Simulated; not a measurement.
SiO2 in space group Pbcn (No. 60; Si on 4c, O on 8d), plane-wave PAW PBEsol. The conduction-band minimum lies at Γ, with 1 equivalent valley. Second derivatives d²E/dk² of the lowest band at one valley (eV·Å²), along Cartesian directions:

```tsv
direction	d²E/dk²
[100]	18.24
[010]	18.32
[001]	19.53
[110]	18.28
[101]	18.88
[011]	18.92
```

Q: Find the principal effective masses, the density-of-states mass and the conductivity mass.

A: Off-diagonal terms follow from H_xy = H[110] − (H_xx + H_yy)/2, and m*/mₑ = 7.620 eV·Å² over each eigenvalue: 0.39, 0.42, 0.42. One valley's DOS mass (m₁m₂m₃)^(1/3) = 0.41, conductivity mass 3/(Σ 1/mᵢ) = 0.41 mₑ.

Q: What effective density of states Nc follows at 300 K for parabolic valleys?

A: Nc = 2.509e19 × 1 × (0.41)^(3/2) ≈ 6.6e18 cm⁻³.

The workflow started from a Materials Project entry (that database holds measured and hypothetical structures alike); the Crystallography Open Database copy checked does not list it. It is not the phase usual at ambient conditions (space group No. 92, 152, 154). The cell was relaxed with PBEsol under the symmetry of its start; whether a distortion lowers the energy is not shown.

Potentials: the earlier of the program's two PAW sets. The files were generated under PBE; for other functionals the program regenerates the frozen cores, and for LDA and PBEsol the local potential too.

Edges and masses are those of Kohn–Sham bands, whose gap is no quasiparticle gap.
